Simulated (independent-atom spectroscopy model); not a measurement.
## LuH₃: X-ray fluorescence

Material: LuH₃, density 8.645 g/cm³ (from a DFT-relaxed cell). Calculated with the Sherman equation for a thick sample under monochromatic light: primary fluorescence only, ideal detector. Only a fixed set of main lines is modelled (Kα, Kβ; from Sc Lℓ, Lη, Lα, Lβ1-4,6,15, Lγ1-3; from Gd Mα and Mβ, which are rough), and Siegbahn partners within 80 eV are merged at their weighted mean. Lines under 1 keV or 0.3 % are left out.

Input settings:

```yaml
task: "xrf"
elements: ["Lu", "H"]
counts: [1, 3]
density: 8.645   # g/cm^3
photon_energy: 17.479   # keV
incidence_angle: 90   # deg
take_off_angle: 30   # deg
```

Conditions: 17.479 keV photons, incidence 90°, take-off 30° from the surface.

| energy (keV) | assignment | relative intensity | depth (μm) |
| --- | --- | --- | --- |
| 1.582 | Lu Mα1,2 | 2.9 | 0.45 |
| 1.633 | Lu Mβ | 0.36 | 0.19 |
| 6.753 | Lu Lℓ | 3.5 | 2.1 |
| 7.650 | Lu Lα1,2 | 100.0 | 2.8 |
| 7.857 | Lu Lη | 1.8 | 2.9 |
| 8.607 | Lu Lβ4 | 14.1 | 3.5 |
| 8.709 | Lu Lβ1 | 81.2 | 3.6 |
| 8.738 | Lu Lβ6 | 1.4 | 3.6 |
| 8.847 | Lu Lβ3 | 19.4 | 3.7 |
| 9.048 | Lu Lβ2,15 | 23.8 | 3.9 |
| 10.144 | Lu Lγ1 | 9.4 | 2.3 |
| 10.490 | Lu Lγ2,3 | 4.4 | 1.9 |

The depth is the 1/e sampling depth of each line in this geometry.

No peak is listed for H: its lines are not excited, lie outside the range or fall under the cut.
